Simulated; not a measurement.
Method: PBEsol, scalar-relativistic; no spin polarisation; PAW, 420 eV, 8×8×8 k-mesh, Gaussian smearing of 0.05 eV; PAW files: the program's generated set soft_2.

The calculation on XCd3, where X is one element, gave:

```
Space group                                           : Pm-3m (No. 221)
Conventional cell                                     : a = 4.619 Å, b = 4.619 Å, c = 4.619 Å, α = 90.00°, β = 90.00°, γ = 90.00°
Volume                                                : 24.64 Å³/atom
Band gap                                              : zero (metallic)
Density of states at the Fermi level                  : 0.98 states/(eV·atom)
f electrons (orthogonalised atomic orbitals)          : X 0.36
Formation energy from the elements (0 K, uncorrected) : -0.06 eV/atom
Bulk modulus (Birch–Murnaghan)                        : 71 GPa
Pressure derivative B0′                               : 5.1
```

Sites: X on 1a, Cd on 3c.

Which element is X?
A. Th
B. Ac
C. Ra
D. Pa

A. X is Th, so the compound is ThCd3.

The cell came from substitution into a structure type; no database entry of this phase was matched, which doesn't show that none exists.

Spin–orbit coupling, which matters for such heavy elements, is left out.

Timing: 5 of the runs behind this (PBEsol single point; inputs of 4 atoms) needed 1.9 to 9.8 s of wall time each (median 2 s), on 4 threads (processor not recorded). The program was a development build.
